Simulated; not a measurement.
SnSe2:
Space group P-3m1 (No. 164); a = b = 3.8723 Å, c = 7.0128 Å, α = β = 90.00°, γ = 120.00°

```
atom  site  symmetry       x       y       z
----  ----  --------  ------  ------  ------
Sn      1a      -3m.  0.0000  0.0000  0.0000
Se      2d       3m.  0.3333  0.6667  0.2274
```

Relaxed at zero pressure with DFT-PBE with PAW potentials.

The volume is raised by 3 % and shape and atoms relax at that volume. What pressure results, and how do the axes share the change?

-0.1 GPa; a 0.0 %, b 0.0 %, c 3.0 %; the energy rises by 0 meV/atom.

The gap sampled on the k-mesh is 0.69 eV before. And after?

0.71 eV.

Give the new structure.


Space group P-3m1 (No. 164); a = 3.8730 Å, b = 3.8730 Å, c = 7.2203 Å, α = 90.00°, β = 90.00°, γ = 120.00°

| atom | site | symmetry | x | y | z |
|---|---|---|---|---|---|
| Sn | 1a | -3m. | 0.0000 | 0.0000 | 0.0000 |
| Se | 2d | 3m. | 0.3333 | 0.6667 | 0.2208 |

The phase is kept; no other phase was compared at this pressure.

The PBE relaxation kept the symmetry of its start. The volume lies over 15 % above that of the usual cell of this phase, mainly because PBE lacks the dispersion forces that hold the layers together, so that c comes out far too long. A crystal of weakly bound layers computed without a dispersion correction: the cell and the soft elastic constants depend strongly on that. Spin–orbit coupling is left out wherever it is not named.

Potentials: the later of the program's two PAW sets.
